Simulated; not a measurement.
Total density of states per atom from DFT-PBEsol with PAW potentials, in 0.25 eV bins, energy from the Fermi level:

```
E (eV) | states/eV/atom
    -7.85 | # 0.08
    -7.60 | ## 0.10
    -7.35 | ## 0.11
    -7.10 | ## 0.15
    -6.85 | ### 0.20
    -6.60 | ### 0.22
    -6.35 | #### 0.26
    -6.10 | ####### 0.42
    -5.85 | ###### 0.38
    -5.60 | ########## 0.64
    -5.35 | ############### 0.92
    -5.10 | ############### 0.94
    -4.85 | ############# 0.83
    -4.60 | ######### 0.59
    -4.35 | ########## 0.60
    -4.10 | ########### 0.71
    -3.85 | ########### 0.67
    -3.60 | ########## 0.65
    -3.35 | ##################### 1.33
    -3.10 | ##################### 1.33
    -2.85 | ################## 1.11
    -2.60 | ############################ 1.72
    -2.35 | ######################### 1.55
    -2.10 | ############################## 1.87
    -1.85 | ###################### 1.34
    -1.60 | ################### 1.17
    -1.35 | ######## 0.50
    -1.10 | ##### 0.31
    -0.85 | ###### 0.38
    -0.60 | ####### 0.45
    -0.35 | ########### 0.67
    -0.10 | ############################ 1.76
     0.15 | ############## 0.89
     0.40 | ################# 1.06
     0.65 | ############ 0.72
     0.90 | ######## 0.50
     1.15 | ###### 0.40
     1.40 | ##### 0.32
     1.65 | ######### 0.53
     1.90 | ############## 0.90
     2.15 | ############# 0.79
     2.40 | ###################### 1.38
     2.65 | ##################### 1.32
     2.90 | ################ 0.98
     3.15 | #################### 1.26
```

Q: Pick the material that matches.
A) CoPtW, P3m1 (Co on 1a, Pt on 1b, W on 1c)
B) WN, P-6m2 (N on 1a, W on 1d)
C) W, Fd-3m (W on 8a, W on 16d)
D) W2N, P4/mmm (W on 1a, W on 1d, N on 1c)

A: C, W, Fd-3m (W on 8a, W on 16d). Within 0.5 eV of the Fermi level: W 5d 93 %. Projections are on Löwdin-orthogonalised atomic valence shells; empty p or d shells of many metals are not among them.

The start of the workflow was typed in or built on a structure type; neither database checked (COD, Materials Project) lists it. It is not the phase usual at ambient conditions (space group No. 229). Symmetry was held in the PBEsol relaxation; whether a distortion lowers the energy is not shown. No spin polarisation was allowed. Scalar-relativistic: spin–orbit coupling is off unless named, which matters more the heavier the elements.

Potentials: the earlier of the program's two PAW sets. The files were generated under PBE; for other functionals the program regenerates the frozen cores, and for LDA and PBEsol the local potential too.
